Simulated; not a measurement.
Tl₃Ga: reading a single point

```yaml
crystal:
  lattice:
    - [5.35501, 0.00000, 0.00000]
    - [0.00000, 5.35501, 0.00000]
    - [0.00000, 0.00000, 5.35501]
  atoms:
    - { symbol: Tl, position: [0.00000, 0.50000, 0.50000] }
    - { symbol: Tl, position: [0.50000, 0.00000, 0.50000] }
    - { symbol: Tl, position: [0.50000, 0.50000, 0.00000] }
    - { symbol: Ga, position: [0.00000, 0.00000, 0.00000] }
```

Level: PBE, no spin polarisation; 420 eV; 5×5×5 Γ-centred mesh; gaussian occupations (width 0.0205 eV); the program, fixed geometry.

Question: Give the Bader charges.

Answer: Bader charges in e: Tl +0.01, Ga -0.03. In the mean Tl gives up most and Ga takes most.

Question: Is it stable against the elements?

Answer: 0.28 eV an atom against the elements' usual phases (free molecules for gases, crystals otherwise, with no correction for O₂ or N₂), so at this geometry it isn't bound against them. Relaxing would lower it.

Question: What happens at the Fermi level?

Answer: It is a metal, with about 4.6 states/eV a cell as the mean within 0.25 eV of the Fermi level, mostly Tl p (61 %) and Ga p (25 %).

Question: Describe some of the short contacts.

Answer: Tl–Tl at 3.79 Å: least valence density 0.07 e/Å³ and ELF 0.12 there. Tl–Ga at 3.79 Å: least valence density 0.06 e/Å³ and ELF 0.16 there. Both are smooth PAW fields, read partly inside the augmentation spheres.

Question: What does the stress say?

Answer: The pressure is -3.9 GPa (compression positive), so with the atoms held at these fractions the cell would first shrink.

Origin: a known structure type with other elements, at an estimated volume, so it need not be a known compound. 

The run behind this (4 atoms in its input) took 13 s of wall time on one thread (processor not recorded). The program was a development build.
